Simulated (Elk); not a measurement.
**Energy loss in SrMg (Pm-3m) at finite momentum**

```
Sr Mg
1.0
     3.90000    0.00000    0.00000
     0.00000    3.90000    0.00000
     0.00000    0.00000    3.90000
Sr Mg
1 1
Direct
  0.50000 0.50000 0.50000
  0.00000 0.00000 0.00000
```

Computed, not measured; unless marked otherwise by LDA, all-electron APW+lo in Elk 11.2.3 with local patches, scalar-relativistic. k mesh 6×6×6, line width of 0.109 eV, RKmax 7.5. Cell and positions are as listed in the database, not relaxed.

Random-phase approximation with local fields up to 2.2 bohr⁻¹ and an energy cutoff (emaxrf) of 36 eV, q along [110], window to 25 eV, curves smoothed by a further Gaussian of 0.3 eV.

Problem. Where does the highest loss peak inside the window lie at each momentum transfer?

Solution. 

| q (Å⁻¹) | peak (eV) | height |
| --- | --- | --- |
| 0.380 | 11.19 | 3.06 |
| 0.759 | 12.61 | 1.82 |
| 1.139 | 14.76 | 1.06 |

The highest peak can change from one feature to another as q grows.

Problem. Tabulate −Im 1/ε(q, E).

Solution. 

```csv
E (eV),q = 0.38,q = 0.76,q = 1.14
0.8,0.022,0.040,0.041
1.4,0.055,0.060,0.058
2.0,0.088,0.069,0.057
2.6,0.082,0.096,0.114
3.2,0.116,0.134,0.175
3.8,0.163,0.198,0.184
4.4,0.217,0.275,0.185
5.0,0.249,0.322,0.278
5.6,0.342,0.302,0.274
6.2,0.411,0.291,0.276
6.8,0.509,0.408,0.319
7.4,0.595,0.438,0.312
8.0,0.611,0.537,0.391
8.6,0.961,0.663,0.417
9.2,1.345,0.691,0.476
9.8,1.470,0.781,0.464
10.4,1.928,0.892,0.426
11.0,2.926,1.185,0.485
11.6,2.528,1.586,0.562
12.2,1.386,1.733,0.810
12.8,0.660,1.795,0.759
13.4,0.368,1.298,0.847
14.0,0.209,0.660,0.910
14.6,0.166,0.442,1.037
15.2,0.114,0.248,0.867
15.8,0.081,0.176,0.559
16.4,0.069,0.132,0.448
17.0,0.063,0.102,0.328
17.6,0.120,0.171,0.342
18.2,0.212,0.250,0.315
18.8,0.226,0.229,0.317
19.4,0.260,0.242,0.288
20.0,0.319,0.309,0.322
20.6,0.307,0.331,0.339
21.2,0.410,0.425,0.403
21.8,0.427,0.389,0.353
22.4,0.349,0.289,0.259
23.0,0.286,0.239,0.220
23.6,0.252,0.212,0.208
24.2,0.195,0.185,0.188
24.8,0.217,0.236,0.236
```

Keep in mind: coarse k mesh; this read-out of Elk was held against a second program or published values on a few crystals only; spectra summed at the mesh points alone; local fields cut at few waves; the k mesh is coarse, so small wiggles aren't features, and a higher peak can lie above the window.

Cost: 3 timed runs behind this (inputs of 2 atoms) took 5.3 to 5.5 min of wall time each, on one thread of Arm Neoverse N1. Launch command: `OMP_NUM_THREADS=1 elk`. The hosts were shared with other jobs, which can slow a run.
